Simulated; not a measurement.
Each is relaxed and computed with an electronic-structure code at the PBEsol level (PAW). Which alone has an imaginary phonon mode on a q-mesh?
A. CaO, zinc blende
B. AlN, rock salt
C. MgO, rock salt
D. YSiNO2, P4/mmm (Y on 1b, Si on 1c, N on 1d, O on 2f)

D, YSiNO2, P4/mmm (Y on 1b, Si on 1c, N on 1d, O on 2f). YSiNO2: gap 1.51 eV (indirect), lowest mode -256 cm⁻¹; MgO: gap 4.62 eV (direct), lowest mode 0 cm⁻¹; AlN: gap 4.55 eV (indirect), lowest mode 0 cm⁻¹; CaO: gap 3.27 eV (indirect), lowest mode 0 cm⁻¹. Typed or built starts, not in the databases checked: YSiNO2, P4/mmm (Y on 1b, Si on 1c, N on 1d, O on 2f); CaO, zinc blende. Not the usual ambient phase: AlN, rock salt; CaO, zinc blende. Unstable at this level: YSiNO2, P4/mmm (Y on 1b, Si on 1c, N on 1d, O on 2f). All cells were relaxed under the symmetry of their starts (and spin orders); stability against distortions was not tested throughout. Rows with no word on spin ran without spin polarisation. Spin–orbit coupling is left out wherever it is not named.

Potentials: the earlier of the program's two PAW sets. The files were generated under PBE; for other functionals the program regenerates the frozen cores, and for LDA and PBEsol the local potential too.
